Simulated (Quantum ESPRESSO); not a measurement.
# Quadrupole interaction in K(BH)3 (changed cell)

```
CELL_PARAMETERS angstrom
      0.00000     4.44993     4.44993
      4.44993     0.00000     4.44993
      4.44993     4.44993     0.00000
ATOMIC_POSITIONS crystal
  K  0.25000 0.25000 0.25000
  K  0.75000 0.75000 0.75000
  B  0.86256 0.13744 0.86256
  B  0.13744 0.86256 0.13744
  B  0.86256 0.13744 0.13744
  B  0.13744 0.86256 0.86256
  B  0.86256 0.86256 0.13744
  B  0.13744 0.13744 0.86256
  H  0.72237 0.72237 0.27763
  H  0.27763 0.27763 0.72237
  H  0.27763 0.72237 0.72237
  H  0.72237 0.27763 0.27763
  H  0.72237 0.27763 0.72237
  H  0.27763 0.72237 0.27763
```
The cell was made here from a computed Materials Project entry: H9 and its equivalents moved by 0.04 Å along (0.00, 0.00, -1.00), space group kept. The parent is K(BH)3 in Fm-3m; whether this form has been observed was not checked. Stability against distortions was not tested.

Convention: |Vzz| is the largest principal value, η_Q = (Vxx − Vyy)/Vzz, |C_Q| = |eQVzz/h|. Cores are frozen. Against all-electron runs on small test molecules, this scheme's |Vzz| missed by +19 % on B, −3 to +1 % on H.

Quadrupole moments taken as inputs (sizes, barn, from the tables of PySCF and pymatgen): ³⁹K 0.0585, ¹¹B 0.0406, ²H 0.00286.

Q: What do the calculations give at each independent site (field gradients by a PBE PAW density (pw.x of a modified build of Quantum ESPRESSO, JTH datasets) with the all-electron reconstruction of Petrilli and co-workers, 30 Ha, k-mesh 5×5×5 through Γ)?

A: 
```csv
site,site symmetry,Vzz (a.u.),η_Q,∣C_Q∣ (MHz)
"K (atoms 1, 2)",-43m,0,–,0 (³⁹K)
"B (atoms 3, 4, 5, 6, 7, 8)",4mm,-0.070,0.00,0.67 (¹¹B)
"H (atoms 9, 10, 11, 12, 13, 14)",4mm,0.156,0.00,0.10 (²H)
```
